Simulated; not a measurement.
Values for one crystal, relaxed and computed with plane-wave PAW r²SCAN; other levels are named.

- Volume per atom: 21.21 Å³
- Electronic character: metallic (no gap)
- Formation energy from the elements (no fitted shifts): -17 kJ/mol of atoms
- Density of states at the Fermi level: 0.49 states/eV per atom (mean over ±0.08 eV)

Pick the material that matches.
A. EuAg5, P6/mmm (Eu on 1a, Ag on 2c, Ag on 3g)
B. YMg3, Fm-3m (Y on 4a, Mg on 8c, Mg on 4b)
C. ScIr, CsCl type
D. Li3In2, R-3m (Li on 6c, Li on 3a, In on 6c)

A, EuAg5, P6/mmm (Eu on 1a, Ag on 2c, Ag on 3g)

The first step of the workflow began from a Materials Project structure, measured or hypothetical; the Crystallography Open Database files this formula in space group No. 191, but the cells were not matched. Its standing as an ambient phase is unchecked. Symmetry was held in the r²SCAN relaxation; whether a distortion lowers the energy is not shown. The final state is ferromagnetic, the only order run, not a proven ground state. The 4f shell is in the valence, and the state reached may lie above the lowest one. Other orbital occupations within this spin state were not tried. No Hubbard U is applied. The references are the lowest solids computed at this level, not always the standard phases. Scalar-relativistic: spin–orbit coupling is off unless named, which matters more the heavier the elements.

Potentials: the later of the program's two PAW sets.
